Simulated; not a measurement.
BeS:
```
CELL_PARAMETERS angstrom
      5.80959     0.00000     0.00000
      0.00000     3.44433     0.00000
      0.00000     0.00000     5.90794
ATOMIC_POSITIONS crystal
  Be 0.14377 0.25000 0.40402
  Be 0.35623 0.75000 0.90402
  Be 0.85623 0.75000 0.59598
  Be 0.64377 0.25000 0.09598
  S  0.77814 0.25000 0.41798
  S  0.72186 0.75000 0.91798
  S  0.22186 0.75000 0.58202
  S  0.27814 0.25000 0.08202
```

This is the LDA-relaxed structure. Tensor components refer to the Cartesian frame of this cell.

Task: All from the unnamed program at the LDA level (PAW), unless another level is named. Predict the Born charges (a third of the trace).

Result: Be +1.57, S -1.57 e.

Task: Predict the electronic dielectric constant ε∞ (DFPT).

Result: 4.98 (xx), 5.23 (yy), 5.17 (zz).

Task: Give the static dielectric constant ε0 (ions relaxed, cell fixed).

Result: 7.97 (xx), 6.95 (yy), 6.83 (zz).

Space group Pnma. The start of the workflow was typed in or built on a structure type; neither database checked (COD, Materials Project) lists it. COD files the formula under space group No. 216, so this cell is another polymorph or a model. Its standing as an ambient phase is unchecked. The LDA relaxation kept the symmetry of its start; phonons on a q-mesh show no instability. The volume moved by 19 % from the start of the relaxation.

Potentials: the earlier of the program's two PAW sets. The files were generated under PBE; for other functionals the program regenerates the frozen cores, and for LDA and PBEsol the local potential too.
